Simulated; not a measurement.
Input:

Input:
```yaml
crystal:
  lattice:
    - [0.0, 3.3264120408, 3.3264120408]
    - [3.3264120408, 0.0, 3.3264120408]
    - [3.3264120408, 3.3264120408, 0.0]
  atoms:
    - { symbol: Hg, position: [0.0, 0.0, 0.0] }
    - { symbol: Te, position: [0.25, 0.25, 0.25] }
kpoints:
  mp_grid: { grid: [11, 11, 11] }
basis: { xc_grid: 2 }
hamiltonian:
  xc: pbe
  pseudopotentials: { kind: paw }
scf:
  occupations: { method: gaussian, width: 0.05 }
relax:
  f_tol: 0.01
  max_steps: 60
  cell: { stress_tol: 0.004 }
output: { eigenvalues: true }
```

Output (shortened):

```
Pseudopotential: Hg, paw, valence charge 20
Pseudopotential: Te, paw, valence charge 16
Functional definition: PBE
Crystal: 2 atoms, lattice volume = 73.614 Å³
Basis set: ecut = 420 eV, 1459 PW (Γ), exchange–correlation on 64×64×64 points (8 copies of the dense FFT grid, shifted against one another)
Bands: 22, of which v1, the nominal top of the filled ones, is band 18 counted from 1 (17 counted from 0)
Symmetry: 24 space group operations
Space group: F-43m (ITA 216), of the structure as read, at distance tolerance 4.2e-5 Å
k-points: 56 of 1331 (time reversal used)
SCF iter   1: F=—  HF=-20793.749342 eV  |F-HF|=—  |Δ(HF+E_count)|=         —  Δρ=1.20e-3  dr2=2.49e-3  ethr=1.77e-3  ⟨swp⟩=6.1  Hψ=5853  notcnv=0
preconditioner: auto → none
SCF iter   2: F=—  HF=-20793.749283 eV  |F-HF|=—  |Δ(HF+E_count)|=   5.86e-5  Δρ=5.45e-4  dr2=2.63e-4  ethr=6.93e-6  ⟨swp⟩=2.2  Hψ=2401  notcnv=0
SCF iter   3: F=—  HF=-20793.749391 eV  |F-HF|=—  |Δ(HF+E_count)|=   1.08e-4  Δρ=2.07e-4  dr2=2.97e-5  ethr=7.30e-7  ⟨swp⟩=2.0  Hψ=1681  notcnv=0
SCF iter   4: F=—  HF=-20793.749478 eV  |F-HF|=—  |Δ(HF+E_count)|=   8.75e-5  Δρ=7.82e-5  dr2=4.75e-6  ethr=8.26e-8  ⟨swp⟩=2.0  Hψ=1735  notcnv=0
SCF iter   5: F=—  HF=-20793.749502 eV  |F-HF|=—  |Δ(HF+E_count)|=   2.38e-5  Δρ=1.55e-5  dr2=1.57e-7  ethr=1.32e-8  ⟨swp⟩=2.0  Hψ=1739  notcnv=0
SCF iter   6: F=-20793.749504 eV  HF=-20793.749504 eV  |F-HF|=2.69e-8  |Δ(HF+E_count)|=   1.49e-6  Δρ=2.25e-6  dr2=4.51e-9  ethr=2.78e-10  ⟨swp⟩=7.1  Hψ=5454  notcnv=0
SCF 1 converged in 6 iterations: F = -20793.749504 eV  dr2 = 4.51e-9
relax step   1: F+E_penalty+E_count = -20793.74950379 eV  Δ(F+E_penalty+E_count) = +0.000e0 eV  max|allowed force component| = 7.055e-17 eV/Å  Δτ_max = 0.0000 Å  P = -0.033 GPa  Ω = 73.614 Å³  (6 SCF iters, dr2 threshold 1.00e-7 eV, accepted)
Crystal: 2 atoms, lattice volume = 73.525 Å³
iter 1 solved again at ethr=2.07e-9 eV; its pass at ethr=3.10e-3 eV (dr2=7.45e-7 eV) is discarded
SCF iter   1: F=—  HF=-20793.749529 eV  |F-HF|=—  |Δ(HF+E_count)|=         —  Δρ=3.49e-5  dr2=1.19e-6  ethr=2.07e-9  ⟨swp⟩=3.0  Hψ=7193  notcnv=0
preconditioner: auto → none
SCF iter   2: F=—  HF=-20793.749528 eV  |F-HF|=—  |Δ(HF+E_count)|=   1.30e-6  Δρ=1.53e-5  dr2=1.95e-7  ethr=2.07e-9  ⟨swp⟩=2.0  Hψ=2185  notcnv=0
SCF iter   3: F=—  HF=-20793.749528 eV  |F-HF|=—  |Δ(HF+E_count)|=   4.91e-8  Δρ=5.88e-6  dr2=1.70e-8  ethr=5.42e-10  ⟨swp⟩=2.0  Hψ=1681  notcnv=0
SCF iter   4: F=-20793.749528 eV  HF=-20793.749528 eV  |F-HF|=1.38e-10  |Δ(HF+E_count)|=   6.37e-9  Δρ=6.89e-7  dr2=2.09e-10  ethr=7.56e-12  ⟨swp⟩=5.0  Hψ=4381  notcnv=0
SCF 2 converged in 4 iterations: F = -20793.749528 eV  dr2 = 2.09e-10
relax step   2: F+E_penalty+E_count = -20793.74952759 eV  Δ(F+E_penalty+E_count) = -2.380e-5 eV  max|allowed force component| = 3.585e-17 eV/Å  Δτ_max = 0.0000 Å  P = +0.008 GPa  Ω = 73.525 Å³  energy of the carried Pulay correction = +1.691e-5 eV  (4 SCF …
Crystal: 2 atoms, lattice volume = 73.542 Å³
iter 1 solved again at ethr=8.56e-11 eV; its pass at ethr=3.10e-3 eV (dr2=3.08e-8 eV) is discarded
SCF iter   1: F=—  HF=-20793.749526 eV  |F-HF|=—  |Δ(HF+E_count)|=         —  Δρ=6.57e-6  dr2=4.50e-8  ethr=8.56e-11  ⟨swp⟩=3.0  Hψ=7190  notcnv=0
preconditioner: auto → none
SCF iter   2: F=—  HF=-20793.749525 eV  |F-HF|=—  |Δ(HF+E_count)|=   1.05e-6  Δρ=2.87e-6  dr2=7.36e-9  ethr=8.56e-11  ⟨swp⟩=2.0  Hψ=2185  notcnv=0
SCF iter   3: F=—  HF=-20793.749525 eV  |F-HF|=—  |Δ(HF+E_count)|=   1.99e-9  Δρ=9.96e-7  dr2=5.35e-10  ethr=2.05e-11  ⟨swp⟩=2.0  Hψ=1681  notcnv=0
SCF iter   4: F=-20793.749525 eV  HF=-20793.749525 eV  |F-HF|=3.64e-12  |Δ(HF+E_count)|=  2.36e-10  Δρ=1.00e-7  dr2=4.40e-12  ethr=1.00e-12  ⟨swp⟩=5.0  Hψ=4320  notcnv=0
SCF 3 converged in 4 iterations: F = -20793.749525 eV  dr2 = 4.40e-12
relax step   3: F+E_penalty+E_count = -20793.74952472 eV  Δ(F+E_penalty+E_count) = +2.873e-6 eV  max|allowed force component| = 2.660e-17 eV/Å  Δτ_max = 0.0000 Å  P =  0.000 GPa  Ω = 73.542 Å³  energy of the carried Pulay correction = +1.360e-5 eV  (4 SCF …
Crystal: 2 atoms, lattice volume = 73.542 Å³
iter 1 solved again at ethr=8.41e-8 eV; its pass at ethr=3.10e-3 eV (dr2=3.03e-5 eV) is discarded
SCF iter   1: F=—  HF=-20793.749507 eV  |F-HF|=—  |Δ(HF+E_count)|=         —  Δρ=1.35e-6  dr2=3.31e-10  ethr=8.41e-8  ⟨swp⟩=4.0  Hψ=9314  notcnv=0
preconditioner: auto → none
SCF iter   2: F=—  HF=-20793.749514 eV  |F-HF|=—  |Δ(HF+E_count)|=   6.87e-6  Δρ=7.38e-7  dr2=1.77e-10  ethr=9.20e-13 (applied; sched 1.00e-12)  ⟨swp⟩=4.0  Hψ=3555  notcnv=0
SCF iter   3: F=—  HF=-20793.749514 eV  |F-HF|=—  |Δ(HF+E_count)|=  4.73e-11  Δρ=3.54e-7  dr2=3.13e-11  ethr=4.93e-13 (applied; sched 1.00e-12)  ⟨swp⟩=2.0  Hψ=1681  notcnv=0
SCF iter   4: F=—  HF=-20793.749514 eV  |F-HF|=—  |Δ(HF+E_count)|=  1.46e-11  Δρ=1.25e-7  dr2=2.36e-12  ethr=8.71e-14 (applied; sched 1.00e-12)  ⟨swp⟩=2.0  Hψ=1627  notcnv=0
SCF iter   5: F=-20793.749514 eV  HF=-20793.749514 eV  |F-HF|=1.09e-11  |Δ(HF+E_count)|=  7.28e-12  Δρ=1.57e-8  dr2=5.42e-14  ethr=1.00e-12  ⟨swp⟩=3.9  Hψ=5180  notcnv=0
SCF 4 converged in 5 iterations: F = -20793.749514 eV  dr2 = 5.42e-14
relax step   4: F+E_penalty+E_count = -20793.74951399 eV  Δ(F+E_penalty+E_count) = +1.073e-5 eV  max|allowed force component| = 3.498e-17 eV/Å  Δτ_max = 0.0000 Å  P = +0.000 GPa  Ω = 73.542 Å³  stress off target by 6.46e-5 GPa  SCF on the basis re-selected at …
basis re-selected at this cell: Δ(F+E_penalty+E_count) = +1.073e-5 eV, ΔP = +0.000 GPa vs the last step
the relaxation is at rest under the 24 symmetry operations that the run kept from its start: a minimum is not shown …
SCF converged after 5 iterations
Stability not checked: this state was not tested for a lower state beside it, because too few of the mixer's solves of this state at the end of the SCF gave a …
Free energy (F): -20793.749514 eV
Harris-Foulkes:  -20793.749514 eV  (|F-HF|=1.09e-11)
Internal energy: -20793.749448 eV  (E = F + TS)
E sigma→0 (E₀):  -20793.749481 eV
Entropy (-TS):   -0.000066 eV (-0.033 meV/atom)
Fermi energy:    7.433389 eV
--- Per-component energies (eV) ---
  E_band       = -807.032866
  E_kinetic    = 782.759982
  E_local      = -4987.371188  (includes V_loc(G=0)·N_el)
  E_nonlocal   = -237.678751
  E_hartree    = 2410.778549
  E_xc         = -343.862930
  E_vxc        = -365.265995  (∫ρ·V_xc dr)
  E_paw        = -14606.747201  (= ΣΔE_a)
  E_vpaw       = -821.034737  (= ΣTr[D̂ρ^β])
  E_aug_tail   = 0.000734  (compensation charges beyond the density's cutoff)
  E_ewald      = -3811.628641
  E_smearing   = -0.000066  (= −TS)
  E_closure    = 0.000000  (closes the sum)
  Σ components = -20793.749514   (vs F -20793.749514, Δ=0.00e0)
  [band-id]    e_kinetic+e_local+e_nonlocal+2·e_hartree+e_vxc+e_vpaw+e_augmentation_tail = -807.032859   (vs E_band -807.032866, Δ=7.33e-6)
--- Forces (eV/Å), atoms counted from 1 ---
  atom   1  Hg     0.00000000     0.00000000     0.00000000
  atom   2  Te     0.00000000     0.00000000     0.00000000
  max |Σ_I F_I| component: 5.49e-17 eV/Å
--- Stress (GPa, compression-positive) ---
        0.000065       0.000000       0.000000
        0.000000       0.000065       0.000000
        0.000000       0.000000       0.000065
  P = ⅓ Tr σ = 0.0001 GPa (0.001 kbar)
--- Band table (eV; the first three rows and the last of 56) ---
  k-point 0: bands = ["-107.1464", "-55.6026", "-55.6026", "-55.6026", "-29.0747", "-29.0747", "-29.0747", "-29.0697", "-29.0697", "-3.9960", "0.5277", "0.5277", "0.5277", "0.9602", "0.9602", "6.5021", "7.4164", "7.4164", "7.4164", "11.8039", "11.8039", "11.8039"]
  k-point 1: bands = ["-107.1464", "-55.6026", "-55.6026", "-55.6026", "-29.0747", "-29.0747", "-29.0747", "-29.0697", "-29.0697", "-3.9614", "0.5373", "0.5373", "0.5430", "0.9593", "0.9593", "5.9183", "7.3372", "7.3372", "7.8127", "11.6918", "11.9173", "11.9173"]
  k-point 2: bands = ["-107.1464", "-55.6026", "-55.6026", "-55.6026", "-29.0747", "-29.0746", "-29.0746", "-29.0697", "-29.0697", "-3.8664", "0.5622", "0.5622", "0.5987", "0.9584", "0.9584", "4.9726", "7.1403", "7.1403", "8.1704", "11.8245", "12.1798", "12.1798"]
  k-point 55: bands = ["-107.1464", "-55.6027", "-55.6027", "-55.6026", "-29.0749", "-29.0747", "-29.0744", "-29.0697", "-29.0695", "-3.3681", "0.7145", "0.7432", "0.9131", "0.9483", "1.4281", "2.4193", "5.0450", "5.4330", "10.2210", "11.9776", "12.8444", "13.8731"]
--- Relaxed structure (3 steps of the walk, 3 accepted, 1 SCFs on fresh bases) ---
  F+E_penalty+E_count = -20793.74951399 eV   max|allowed force component| = 3.498e-17 eV/Å   (the final SCF, on the basis selected at the relaxed cell)
  cell:  # Å, volume = 73.5424 Å³
    - [0.0, 3.3253393449867765, 3.3253393449867765]
    - [3.3253393449867765, 0.0, 3.3253393449867765]
    - [3.3253393449867765, 3.3253393449867765, 0.0]
  atoms:
    - { symbol: Hg, position: [0.0, 0.0, 0.0] }
    - { symbol: Te, position: [0.25, 0.25, 0.25] }
```

Cost: about 40 core-seconds (a rough figure) on shared cores.

The cell was relaxed with PBE under the symmetry of its start. Spin–orbit coupling is left out wherever it is not named.

Potentials: the later of the program's two PAW sets.

The program is a plane-wave DFT code.
